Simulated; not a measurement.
# TaAs: a form to analyse

```
CELL_PARAMETERS angstrom
      3.19936     0.00000     0.00000
      0.00000     3.19936     0.00000
      0.00000     0.00000     3.19936
ATOMIC_POSITIONS crystal
  Ta 0.00000 0.00000 0.00000
  As 0.50000 0.50000 0.50000
```

Problem. Compute the reciprocal basis b1, b2, b3 (a_i·b_j = 2π δ_ij).

Solution. rows in 1/Å:
```
1.9639  0.0000  0.0000
0.0000  1.9639  0.0000
0.0000  0.0000  1.9639
```

Zone volume 7.574 Å⁻³.

Problem. How many irreducible k-points remain of a Γ-centred 14×14×14 mesh, with time reversal?

Solution. 120 of 2744.

Problem. Which high-symmetry points and path would a band plot use?

Solution. One answer among several that fit: the path of Hinuma et al. (seekpath, lattice type cP2): Γ–X, X–M, M–Γ, Γ–R, R–X, R–M.

| point | k1 | k2 | k3 |
|---|---|---|---|
| Γ | 0.0000 | 0.0000 | 0.0000 |
| X | 0.0000 | 0.5000 | 0.0000 |
| M | 0.5000 | 0.5000 | 0.0000 |
| R | 0.5000 | 0.5000 | 0.5000 |

Relaxed structure: r2SCAN, not spin-polarised, no dispersion term. The cell is a decorated prototype, which may or may not be a known phase. By spglib and pymatgen, symprec 0.01 Å.
